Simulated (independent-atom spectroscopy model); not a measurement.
## Simulated characterisation of CeSnPt

Density 10.889 g/cm³ (from a cell in the Crystallography Open Database); formula mass 454 g/mol; mass fractions Ce 30.9 %, Sn 26.1 %, Pt 43.0 %.

**Microprobe k-ratios.** k-ratios are calculated against notional pure-element standards by Monte Carlo with 8000 tracks; absorption is included, secondary fluorescence is not, and H to Be give no line.

Beam 25 keV at normal incidence, take-off angle 52.5°.

| line | mass share (%) | k-ratio | k / mass fraction | escaping fraction | mean depth (nm) |
| --- | --- | --- | --- | --- | --- |
| Ce Lα | 30.9 | 0.273 | 0.88 | 0.76 | 340 |
| Sn Lα | 26.1 | 0.214 | 0.82 | 0.64 | 360 |
| Pt Mα | 43.0 | 0.333 | 0.77 | 0.49 | 380 |

**Electron backscattering and penetration.** Monte Carlo simulation with 6000 electron tracks, free-atom Dirac elastic cross sections and the Joy-Luo stopping power; no straggling, secondaries or channelling.

Beam tilt 0° from the normal.

```tsv
beam (keV)	backscatter coefficient	mean exit energy / beam energy	depth holding 99 % of tracks (nm)	median deposition depth (nm)	radius holding 90 % of exits (nm)
2	0.42	0.73	34	9.3	15
20	0.44	0.76	890	260	460
50	0.47	0.77	3900	1100	2000
```

Cost: of two timed runs behind this (inputs of 12 atoms), the shorter needed 1.1 s of wall time and the longer 2.5 s, on one thread of Intel Xeon at 2.6 GHz. The hosts were shared with other jobs, which can slow a run.
